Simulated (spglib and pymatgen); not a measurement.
Film: PdF4, Fdd2 (No. 43), a = 9.1943 Å, b = 9.4158 Å, c = 5.7236 Å, α = β = γ = 90.00°.

Substrate: AlN, P6₃mc (No. 186), a = b = 3.1286 Å, c = 5.0170 Å, α = β = 90.00°, γ = 120.00°; face (001).

Question: How well do low-index faces of PdF4 match AlN (001)? Give a small common cell within about 3 % in length and 1 % in angle.

Answer: One answer among several that fit: lattice matching after Zur and McGill, cells up to 250 Å², about 3 % in length and 1 % in angle, strain as put on the film; geometry alone, chemistry at the interface ignored.

```csv
film face,film meshes,substrate meshes,area (Å²),side 1 (Å),side 2 (Å),angle (°),strain 1 (%),strain 2 (%)
(100),none,–,–,–,–,–,–,–
(010),7,22,186.5,5.42,34.41,90.0,+0.1,+1.2
(001),3,15,127.2,9.39,14.34,70.9,-0.3,-1.6
(110),6,26,220.4,11.28,19.54,90.0,-1.5,-1.0
```

AlN: The structure is the DFT-relaxed one (GGA, GGA+U or r2SCAN) of Materials Project entry mp-661.

Coordinates from mp-13868 of the Materials Project (computed, not measured). Analysis: spglib and pymatgen, 0.01 Å.
